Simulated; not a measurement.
Ca (hcp (Mg type), P6_3/mmc) at seven volumes, plane-wave PAW LDA, shape and atoms relaxed at each. One row is withheld.

```tsv
V (Å³/atom)	P (GPa)
34.799	?
35.946	1.34
37.094	0.63
38.241	0.00
39.388	-0.55
40.535	-1.04
41.683	-1.47
```

Q: Fit the shown pressures and predict the withheld one.

A: Third-order Birch–Murnaghan: P = (3/2)B₀(x^(7/2) − x^(5/2))[1 + (3/4)(B′ − 4)(x − 1)] with x = (V₀/V)^(2/3). Least squares on the six rows gives V₀ = 38.244 Å³/atom, B₀ = 19.61 GPa, B′ = 3.18. At V = 34.799, x = 1.0650 and P = 2.15 GPa. The run itself gave 2.13 GPa.

The workflow started from an entry of the Crystallography Open Database (COD, 723 K), which files this formula under 3 space groups. It is not the phase usual at ambient conditions (space group No. 225). Symmetry was held in the LDA relaxation; its stability against distortions is not shown here.

Potentials: the earlier of the program's two PAW sets. The files were generated under PBE; for other functionals the program regenerates the frozen cores, and for LDA and PBEsol the local potential too.
